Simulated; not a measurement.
Simulated powder pattern, Cu Kα, λ = 1.54184 Å (kinematic, ideal powder, no thermal factors, no anomalous dispersion; the 30 strongest lines at most, above 1 %, up to 2θ = 90°):

```tsv
2θ (°)	d (Å)	I/Imax (%)
32.05	2.793	100
37.17	2.419	30
53.58	1.710	40
63.81	1.459	34
67.02	1.396	6.1
79.20	1.209	6.4
88.00	1.110	15
```

The pattern belongs to a structure relaxed with DFT-PBEsol with PAW potentials.

Problem. Pick the material that matches.
A. BAs, zinc blende
B. BeS, zinc blende
C. BaN, zinc blende
D. BeF2, P3_121 (Be on 3a, F on 6c)

Solution. B, BeS, zinc blende

Problem. Give the lattice parameters.

Solution. a = 4.838 Å.

Space group F-43m (zinc blende). The cell was relaxed with PBEsol under the symmetry of its start.

Potentials: the earlier of the program's two PAW sets. The files were generated under PBE; for other functionals the program regenerates the frozen cores, and for LDA and PBEsol the local potential too.
